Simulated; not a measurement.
# Relaxing a structure of FeS2

The start is a generated cell, FeS2 placed in the AFLOW prototype AB2_oP6_58_a_g (C35, as in CaCl2). A full variable-cell relaxation at zero pressure is run with PBEsol (plane waves to 420 eV, PAW, scalar-relativistic). The first steps use a coarse 5×5×7 k-mesh.

The start:
```
FeS2
1.0
    4.93156     0.00000     0.00000
    0.00000     5.08172     0.00000
    0.00000     0.00000     3.31932
Fe S
2 4
Direct
  0.00000   0.00000   0.00000
  0.50000   0.50000   0.50000
  0.27500   0.32500   0.00000
  0.77500   0.17500   0.50000
  0.22500   0.82500   0.50000
  0.72500   0.67500   0.00000
```
Spin-polarised start, with parallel moments on Fe.

### Question
How do the shortest distances between atoms change?

### Answer
The closest pairs of elements (up to four, under 3.6 Å), start → end: Fe–S 2.14 → 2.19 Å; S–S 2.84 → 2.25 Å; Fe–Fe 3.32 → 3.34 Å.

### Question
What magnetic moments remain?

### Answer
Zero (the starting moments vanished).

### Question
Give the final cell and atomic positions.

### Answer

Space group Pnnm (No. 58); a = 4.3674 Å, b = 5.3331 Å, c = 3.3446 Å, α = β = γ = 90.00°

```json
[
 {"atom": "Fe", "site": "2a", "symmetry": "..2/m", "x": "0.0000", "y": "0.0000", "z": "0.0000"},
 {"atom": "S", "site": "4g", "symmetry": "..m", "x": "0.2072", "y": "0.3744", "z": "0.0000"}
]
```

The space group stays Pnnm (No. 58) (the run could not lower it); the end is AFLOW prototype AB2_oP6_58_a_g (C18, as in FeS2), with 6 atoms in the primitive cell. Final values are on a 8×6×10 k-mesh of the relaxed cell. The relaxed cell holds bonded S–S pairs (2.25 Å). No spin polarisation in the result: the starting moments vanished. A magnetic state may lie lower.

The run could not lose the symmetry of its start.
